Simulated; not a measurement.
## Lu8Mo8C11: what a change of kpoints.mp_grid.grid, scf.occupations.method, scf.occupations.width does

Computed with a plane-wave PAW code (scalar-relativistic, PAW set soft_2): PBE, no spin polarisation, 420 eV cutoff, k-mesh 4×4×2 shifted by half a step. These are the settings of the reference run.

Cell:

```
cell
1.0
     1.8452    3.3309   -5.2807
     1.8452   -3.3309   -5.2807
    -9.3918    0.0000   -5.2774
C Lu Mo
11 8 8
Direct
  0.0103 0.5103 0.2329
  0.5097 0.5119 0.7317
  0.0120 0.0095 0.7318
  0.4900 0.9898 0.7647
  0.9886 0.4885 0.7709
  0.4863 0.4940 0.2687
  0.9939 0.9862 0.2687
  0.0008 0.5007 0.5016
  0.4972 0.9971 0.4915
  0.9997 0.9992 0.0014
  0.4992 0.4998 0.0014
  0.6475 0.1474 0.8865
  0.1492 0.6491 0.8845
  0.6537 0.6362 0.3902
  0.1362 0.1536 0.3902
  0.3504 0.8505 0.1123
  0.8515 0.3515 0.1192
  0.3529 0.3496 0.6145
  0.8497 0.8528 0.6145
  0.8590 0.3589 0.6495
  0.3583 0.8582 0.6474
  0.8539 0.8652 0.1457
  0.3652 0.3538 0.1457
  0.1401 0.6401 0.3508
  0.6383 0.1383 0.3474
  0.1436 0.1400 0.8522
  0.6401 0.6435 0.8522
```

The reference run of this cell is solved again as a single point with these keys changed:

| key | reference run | changed run |
| --- | --- | --- |
| kpoints.mp_grid.grid | [4, 4, 2] | [2, 2, 1] |
| scf.occupations.method | gaussian | cold |
| scf.occupations.width | 0.05 | 0.005 |

Problem. How far do the results move?

Solution. 

```
                                    quantity  reference run  changed run
energy, changed less reference (meV an atom)              0          1.6
                        largest force (eV/Å)           0.02         0.36
                        gap on the mesh (eV)           0.04         0.04
```

The energy moves by 1.6 meV an atom (0.04 eV for the cell); most telling is the largest force, from 0.02 to 0.36. It took 9 iterations from the trained starting density.

Caveats: a single point, atoms not relaxed again.

Run times: 4 timed runs behind this (inputs of 7 to 28 atoms) needed 7.6 s to 4.3 min of wall time each, on 8 threads of Arm Neoverse V2. For example: PBE single point (28 atoms), 15 s; PBE cell relaxation (7 atoms), 50 s; PBE relaxation (27 atoms), 4.3 min. Launch command: `dft run input.yaml --threads 8 --pin off --max-ram 14336MiB --backend cpu --events-out ev --progress --plain --runs-dir out`. This isn't a like-for-like benchmark. The hosts were shared, so the times are rough. The program was a development build.
